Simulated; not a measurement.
Problem. InAs (rock salt, Fm-3m) is relaxed with the unnamed program at the PBE level (PAW). What lattice parameters of the conventional cell result?

Solution. a = 5.750 Å.

Problem. Is it a metal or does it have a gap at this level?

Solution. No gap at this level.

A made-up cell: these elements were put on the sites of a structure type; the Crystallography Open Database copy checked does not list it. It is not the phase usual at ambient conditions (space group No. 216). The cell was relaxed with PBE under the symmetry of its start; whether a distortion lowers the energy is not shown. The volume moved by 17 % from the start of the relaxation. Scalar-relativistic: spin–orbit coupling is off unless named, which matters more the heavier the elements.

Potentials: the later of the program's two PAW sets.
